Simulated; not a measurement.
SrF$_{2}$ (fluorite, space group No. 225) at seven volumes, DFT-PBE with PAW potentials, scaled uniformly. One row is withheld.

```
V (Å³/atom)  P (GPa)  gap on the k-mesh (eV)
-----------  -------  ----------------------
15.239          7.56                    7.31
15.742             ?                       ?
16.244          2.10                    6.95
16.746         -0.01                    6.78
17.249         -1.79                    6.63
17.751         -3.29                    6.48
18.254         -4.57                    6.33
```

Q: Fit the shown pressures and predict the withheld one.

A: P = (3/2)B₀(x^(7/2) − x^(5/2))[1 + (3/4)(B′ − 4)(x − 1)] with x = (V₀/V)^(2/3). Least squares on the six rows gives V₀ = 16.744 Å³/atom, B₀ = 64.5 GPa, B′ = 4.62. At V = 15.742, x = 1.0420 and P = 4.59 GPa. The run itself gave 4.60 GPa.

Q: Do the same for the gap.

A: A parabola in y = ln(V/V₀) gives E_g = 6.79 + (-5.4)y + (2)y² eV; at y = -0.0617 the fit with unrounded coefficients gives 7.12 eV. The run gave 7.13 eV.

Space group Fm-3m (fluorite). The PBE relaxation kept the symmetry of its start; phonons on a q-mesh show no instability. Spin–orbit coupling is left out wherever it is not named.

Potentials: the later of the program's two PAW sets.
